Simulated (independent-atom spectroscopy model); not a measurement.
Model calculation of the refractive index n = 1 − δ + i β from Henke atomic scattering factors, independent atoms; the tables cover 30 eV to 30 keV.

The intended calculation: CaCu₆O₈, density 4.569 g/cm³, photon energy 5414.7 eV.

Q: The run returned δ = 2.993e-02 and β = 1.248e-03. What was wrong with the input?

A: The density was typed in kg/m³, 1000 times too large, and δ and β scale with it. The sound input gives δ = 2.993e-05 and β = 1.248e-06. The typed input was:

```yaml
formula: CaCu6O8
density: 4569   # g/cm3
photon_energy: 5414.7   # eV
```
